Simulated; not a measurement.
MgTe:
```xyz
12
Lattice="4.5736 0.0000 0.0000 -2.2868 3.9608 0.0000 0.0000 0.0000 22.3881" Properties=species:S:1:pos:R:3 pbc="T T T"
Mg     0.0000     0.0000    22.3807
Mg     0.0000     0.0000    11.1866
Mg     2.2868     1.3203    18.6554
Mg     0.0000     2.6405     7.4614
Mg     2.2868     1.3203     3.7295
Mg     0.0000     2.6405    14.9236
Te     0.0000     0.0000    19.5795
Te     0.0000     0.0000     8.3855
Te     2.2868     1.3203    15.8539
Te     0.0000     2.6405     4.6599
Te     2.2868     1.3203     0.9286
Te     0.0000     2.6405    12.1226
```

Relaxed with r²SCAN. Special points in fractions of this cell's reciprocal vectors: Γ (0.000, 0.000, 0.000); M (0.500, 0.000, 0.000); K (0.333, 0.333, 0.000); A (0.000, 0.000, 0.500); L (0.500, 0.000, 0.500); H (0.333, 0.333, 0.500).

List the band energies nearest the valence-band maximum at these points for DFT-r²SCAN with spin–orbit coupling with PAW potentials.

In eV from the valence-band maximum; about four levels below and three above (degenerate sets whole), none deeper than 8.9 eV; points with the same levels are listed once.

```tsv
k	below	above
Γ	0.00 0.00 0.00 0.00	2.87 2.87 3.49 3.49
M	-0.76 -0.76 -0.52 -0.52	3.17 3.17 3.26 3.26
K	-1.00 -0.99 -0.99 -0.96	3.89 3.90 3.90
A	-0.04 -0.04 -0.04 -0.04	3.20 3.20 3.20 3.20
L	-0.60 -0.60 -0.60 -0.60	3.17 3.17 3.17 3.17
H	-1.02 -1.02 -1.00 -1.00	4.02 4.02 4.03 4.03
```

Space group P6_3mc. The cell is a constructed one: a structure type filled with these elements; the Crystallography Open Database files this formula in space group No. 186, but the cells were not matched. Its standing as an ambient phase is unchecked. The cell was relaxed with r²SCAN under the symmetry of its start; whether a distortion lowers the energy is not shown.

Potentials: the later of the program's two PAW sets.
